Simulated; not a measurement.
An unnamed-code run. Input:

Unnamed-code input:
```yaml
crystal:
  lattice:
    - [5.6879606884, 0.0, 0.0]
    - [-2.8439803442, 4.9259184519, 0.0]
    - [0.0, 0.0, 4.6068890492]
  atoms:
    - { symbol: Ti, position: [0.8303816192, 0.6607632384, 0.25] }
    - { symbol: Ti, position: [0.1696183808, 0.3392367616, 0.75] }
    - { symbol: Ti, position: [0.1696183808, 0.8303816192, 0.75] }
    - { symbol: Ti, position: [0.8303816192, 0.1696183808, 0.25] }
    - { symbol: Ti, position: [0.3392367616, 0.1696183808, 0.25] }
    - { symbol: Ti, position: [0.6607632384, 0.8303816192, 0.75] }
    - { symbol: Al, position: [0.3333333333, 0.6666666667, 0.25] }
    - { symbol: Al, position: [0.6666666667, 0.3333333333, 0.75] }
kpoints:
  mp_grid: { grid: [8, 8, 9] }
  band_path:
    path:
      - [[0.0, 0.0, 0.0], [0.5, 0.0, 0.0], [0.3333333333, 0.3333333333, 0.0], [0.0, 0.0, 0.0], [0.0, 0.0, 0.5], [0.5, 0.0, 0.5], [0.3333333333, 0.3333333333, 0.5], [0.0, 0.0, 0.5]]  # Γ-M-K-Γ-A-L-H-A
      - [[0.5, 0.0, 0.5], [0.5, 0.0, 0.0]]  # L-M
      - [[0.3333333333, 0.3333333333, 0.5], [0.3333333333, 0.3333333333, 0.0]]  # H-K
    npoints: 12
basis: { xc_grid: 2 }
hamiltonian:
  xc: pbesol
  pseudopotentials: { kind: paw }
scf:
  n_extra_bands: 16
  convergence: { dr2_threshold: 0.0000000001 }
  occupations: { method: gaussian, width: 0.1 }
checkpoint: { write: metal.run }
output:
  forces: true
  stress: true
  eigenvalues: true
  cutoff_correction: 700 eV
  dos:
    e_range: [-15.0, 12.0]
    de: 0.05
    nscf_kmesh: { grid: [13, 13, 14] }
    projected: { site_lists: { cell: [Al, Ti] } }
```

Output (shortened):

```
Pseudopotentials: kind: paw
Pseudopotential: Ti, paw, valence charge 12
Pseudopotential: Al, paw, valence charge 3
Functional definition: PBEsol
Crystal: 8 atoms, lattice volume = 129.078 Å³
Basis set: ecut = 420 eV, 2559 PW (Γ), exchange–correlation on 80×80×64 points (8 copies of the dense FFT grid, shifted against one another)
Bands: 55, of which v1, the nominal top of the filled ones, is band 39 counted from 1 (38 counted from 0)
Symmetry: 24 space group operations
Space group: P63/mmc (ITA 194), of the structure as read, at distance tolerance 5.1e-5 Å
k-points: 50 of 576
PAW frozen core: Ti, regenerated for the run's functional, and the local potential with it
PAW frozen core: Al, regenerated for the run's functional, and the local potential with it
Initial wavefunctions: pseudopotential atomic-orbital guess
Eigensolver: davidson
Functional: x = pbesol(κ = 0.804, μ = 0.12345679012345678), c = pbesol(β = 0.046)
SCF iter   1: F=—  HF=-15894.790019 eV  |F-HF|=—  |Δ(HF+E_count)|=         —  Δρ=7.05e-3  dr2=4.27e-2  ethr=1.77e-3  ⟨swp⟩=6.1  Hψ=11355  notcnv=0
all-band conjugate gradients solve this SCF's bands
preconditioner: auto → Kerker (q_TF=auto, 2.509 Å⁻¹)
SCF iter   2: F=—  HF=-15894.777058 eV  |F-HF|=—  |Δ(HF+E_count)|=   1.30e-2  Δρ=3.37e-3  dr2=1.08e-2  ethr=5.48e-5  ⟨swp⟩=2.5  Hψ=4642  notcnv=0  defer=426
SCF iter   3: F=—  HF=-15894.774244 eV  |F-HF|=—  |Δ(HF+E_count)|=   2.81e-3  Δρ=7.17e-4  dr2=8.84e-4  ethr=1.38e-5  ⟨swp⟩=2.5  Hψ=3571  notcnv=0  defer=426
SCF iter   4: F=—  HF=-15894.774030 eV  |F-HF|=—  |Δ(HF+E_count)|=   2.14e-4  Δρ=1.43e-4  dr2=3.77e-5  ethr=1.13e-6  ⟨swp⟩=2.0  Hψ=3000  notcnv=0  defer=426
SCF iter   5: F=—  HF=-15894.773940 eV  |F-HF|=—  |Δ(HF+E_count)|=   9.01e-5  Δρ=3.36e-5  dr2=1.36e-6  ethr=4.84e-8  ⟨swp⟩=2.0  Hψ=3081  notcnv=0  defer=426
SCF iter   6: F=—  HF=-15894.773940 eV  |F-HF|=—  |Δ(HF+E_count)|=   1.47e-7  Δρ=1.00e-5  dr2=1.08e-7  ethr=1.75e-9  ⟨swp⟩=2.0  Hψ=3078  notcnv=0  defer=426
SCF iter   7: F=—  HF=-15894.773940 eV  |F-HF|=—  |Δ(HF+E_count)|=   4.99e-8  Δρ=1.91e-6  dr2=3.44e-9  ethr=1.38e-10  ⟨swp⟩=2.2  Hψ=3826  notcnv=0  defer=426
SCF iter   8: F=—  HF=-15894.773940 eV  |F-HF|=—  |Δ(HF+E_count)|=   1.34e-9  Δρ=4.07e-7  dr2=1.40e-10  ethr=4.41e-12  ⟨swp⟩=2.9  Hψ=4503  notcnv=0  defer=426
SCF iter   9: F=-15894.773940 eV  HF=-15894.773940 eV  |F-HF|=7.28e-12  |Δ(HF+E_count)|=  4.73e-11  Δρ=8.39e-8  dr2=9.33e-12  ethr=1.00e-12  ⟨swp⟩=8.3  Hψ=10178  notcnv=0
SCF 1 converged in 9 iterations: F = -15894.773940 eV  dr2 = 9.33e-12
NSCF: frozen V_eff on 111 k-points
NSCF: frozen V_eff on 168 k-points
SCF converged after 9 iterations
Free energy (F): -15894.773940 eV
Harris-Foulkes:  -15894.773940 eV  (|F-HF|=7.28e-12)
Internal energy: -15894.753264 eV  (E = F + TS)
E sigma→0 (E₀):  -15894.763602 eV
Entropy (-TS):   -0.020676 eV (-2.584 meV/atom)
Estimated correction to a cutoff of 700 eV: -0.007360 eV
Fermi energy:    12.501055 eV
--- Per-component energies (eV) ---
  E_band       = -933.356245
  E_kinetic    = 1687.784872
  E_local      = -5514.428150  (includes V_loc(G=0)·N_el)
  E_nonlocal   = 79.166600
  E_hartree    = 2319.264137
  E_xc         = -662.176528
  E_vxc        = -791.484367  (∫ρ·V_xc dr)
  E_paw        = -7046.422116  (= ΣΔE_a)
  E_vpaw       = -1032.924293  (= ΣTr[D̂ρ^β])
  E_aug_tail   = 0.000684  (compensation charges beyond the density's cutoff)
  E_ewald      = -6758.817346
  E_core_change = 0.874584  (= ΣΔE_core)
  E_smearing   = -0.020676  (= −TS)
  E_closure    =  0.000000  (closes the sum)
  Σ components = -15894.773940   (vs F -15894.773940, Δ=0.00e0)
  [band-id]    e_kinetic+e_local+e_nonlocal+2·e_hartree+e_vxc+e_vpaw+e_augmentation_tail = -933.356380   (vs E_band -933.356245, Δ=-1.36e-4)
--- Forces (eV/Å), atoms counted from 1 ---
  atom   1  Ti     0.00000000    -0.00006275     0.00000000
  atom   2  Ti     0.00000000     0.00006275     0.00000000
  atom   3  Ti     0.00005434    -0.00003137     0.00000000
  atom   4  Ti    -0.00005434     0.00003137     0.00000000
  atom   5  Ti     0.00005434     0.00003137     0.00000000
  atom   6  Ti    -0.00005434    -0.00003137     0.00000000
  atom   7  Al     0.00000000     0.00000000     0.00000000
  atom   8  Al     0.00000000     0.00000000     0.00000000
  max |Σ_I F_I| component: 8.09e-18 eV/Å
--- Stress (GPa, compression-positive) ---
        0.002660       0.000000       0.000000
        0.000000       0.002660       0.000000
        0.000000       0.000000       0.001016
  P = ⅓ Tr σ = 0.0021 GPa (0.021 kbar)
  The stress holds the Pulay correction. Without it, at fixed plane waves, as pw.x and ABINIT print it: P = -0.0212 GPa
  The stress includes an estimate of the error left by incomplete SCF convergence (largest component 0.0000 GPa).
--- Band table (eV; the first three rows and the last of 50) ---
  k-point 0: bands = ["-43.7651", "-43.6561", "-43.6541", "-43.6541", "-43.6018", "-43.6018", "-20.4130", "-20.4088", "-20.2711", "-20.2402", "-20.2402", "-20.1874", "-20.1874", "-20.1826", "-20.1826", "-20.0169", "-19.9287", "-19.9287", "-19.8599", "-19.8251", "-19.7585", "-19.7585", "-19.7578", "-19.7578", "4.7798", "7.5532", "10.0298", "10.2575", "10.3389", "10.3389", "10.5100", "10.5100", "10.6216", "11.2335", "11.2335", "11.5464", "11.5464", "12.0031", "12.2535", "12.5622", "13.2689", "13.2689", "13.2853", "13.4901", "13.4901", "14.5811", "14.5811", "14.7357", "14.8085", "14.8085", "15.1945", "15.1945", "15.2866", "15.2866", "15.8558"]
  k-point 1: bands = ["-43.7618", "-43.6594", "-43.6525", "-43.6525", "-43.6034", "-43.6034", "-20.4115", "-20.4047", "-20.2776", "-20.2776", "-20.2635", "-20.1986", "-20.1986", "-20.1398", "-20.1398", "-20.0112", "-19.9220", "-19.9220", "-19.8742", "-19.8309", "-19.7586", "-19.7586", "-19.7583", "-19.7583", "4.8736", "7.4983", "10.1141", "10.1366", "10.3933", "10.3933", "10.4613", "10.5063", "10.5063", "11.2862", "11.2862", "11.5343", "11.5343", "11.9893", "12.2585", "12.7558", "13.3290", "13.3290", "13.3555", "13.4274", "13.4274", "14.5833", "14.5833", "14.6147", "14.7254", "14.7254", "15.1800", "15.1800", "15.2672", "15.2672", "15.7852"]
  k-point 2: bands = ["-43.7524", "-43.6689", "-43.6479", "-43.6479", "-43.6079", "-43.6079", "-20.4073", "-20.3963", "-20.3174", "-20.3174", "-20.2378", "-20.2370", "-20.2370", "-20.0707", "-20.0707", "-19.9948", "-19.9152", "-19.9100", "-19.9100", "-19.8478", "-19.7599", "-19.7599", "-19.7591", "-19.7591", "5.1468", "7.3411", "9.7935", "9.9135", "10.5048", "10.5048", "10.5228", "10.5228", "10.6092", "11.4344", "11.4344", "11.5324", "11.5324", "12.0107", "12.2751", "13.1091", "13.2691", "13.2691", "13.4429", "13.4429", "13.5626", "14.3185", "14.5492", "14.5492", "14.5552", "14.5552", "15.0978", "15.0978", "15.2640", "15.2640", "15.5849"]
  k-point 49: bands = ["-43.6808", "-43.6805", "-43.6665", "-43.6511", "-43.6290", "-43.6261", "-20.3245", "-20.3106", "-20.2661", "-20.2490", "-20.2201", "-20.1939", "-20.0887", "-20.0822", "-20.0677", "-20.0592", "-19.9751", "-19.9669", "-19.9051", "-19.9024", "-19.8707", "-19.8610", "-19.7996", "-19.7961", "7.1585", "7.2715", "8.7375", "8.8451", "9.4133", "9.9572", "10.9275", "10.9535", "11.3130", "11.4217", "12.1134", "12.1190", "12.1501", "12.1716", "12.4131", "12.5258", "12.9465", "13.1448", "13.3091", "13.3421", "13.5823", "13.7447", "14.0310", "14.0514", "14.3152", "14.4434", "14.9523", "15.0433", "15.2423", "15.2430", "15.5564"]
  band table: 55 of 55 bands, residual norms ≤ 1.0e-3 eV
```

Cost: about 70 core-seconds (a rough figure) on shared cores.

Space group P6_3/mmc. The PBEsol relaxation kept the symmetry of its start; of distortions, only those at the zone centre were tested. No spin polarisation was allowed. Axis ratios of metals converge slowly with the k-mesh, so a and c are less sure than the volume.

Potentials: the later of the program's two PAW sets.

The unnamed code is a plane-wave DFT program.
